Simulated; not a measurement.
Ti₂CF₂:
```xyz
5
Lattice="2.9761 0.0000 0.0000 -1.4881 2.5774 0.0000 0.0000 0.0000 36.0000" Properties=species:S:1:pos:R:3 pbc="T T F"
F      0.0000     0.0000    15.4671
Ti     1.4881     0.8591    16.7956
C      0.0000     0.0000    18.0000
Ti     0.0000     1.7183    19.2044
F      0.0000     0.0000    20.5329
```
Free-standing layer in the xy plane with vacuum along z and no interaction between images.

Relaxed with PBE.

### Question
Tabulate the total density of states from DFT-PBE with PAW potentials.

### Answer
States/eV per cell of 5 atoms, means over 0.25 eV bins, energy of the bin centre from the Fermi level.

```tsv
E (eV)	total
-7.85	0.00
-7.60	1.14
-7.35	6.64
-7.10	5.72
-6.85	6.93
-6.60	5.31
-6.35	11.32
-6.10	10.79
-5.85	0.16
-5.60	0.00
-5.35	0.00
-5.10	1.01
-4.85	2.26
-4.60	1.84
-4.35	0.83
-4.10	0.90
-3.85	1.03
-3.60	1.67
-3.35	3.34
-3.10	2.57
-2.85	5.63
-2.60	2.92
-2.35	0.00
-2.10	0.00
-1.85	0.00
-1.60	0.98
-1.35	1.39
-1.10	2.08
-0.85	1.27
-0.60	0.88
-0.35	0.64
-0.10	0.77
0.15	1.87
0.40	2.97
0.65	1.81
0.90	1.37
1.15	5.29
1.40	3.52
1.65	3.13
1.90	3.97
2.15	7.77
2.40	6.40
2.65	7.04
2.90	2.89
3.15	3.71
3.40	2.48
3.65	2.55
3.90	2.21
4.15	2.31
4.40	2.35
4.65	1.73
```

Space group P-3m1 (M2XT2 MXene (hcp sites)-type). The layer was typed in or built on a layer type; whether it exists free-standing was not checked. Symmetry was held in the PBE relaxation; its stability against distortions is not shown here. The run is not spin-polarised. Without spin polarisation and U, an open-shell compound can come out a false metal.

Potentials: the later of the program's two PAW sets.
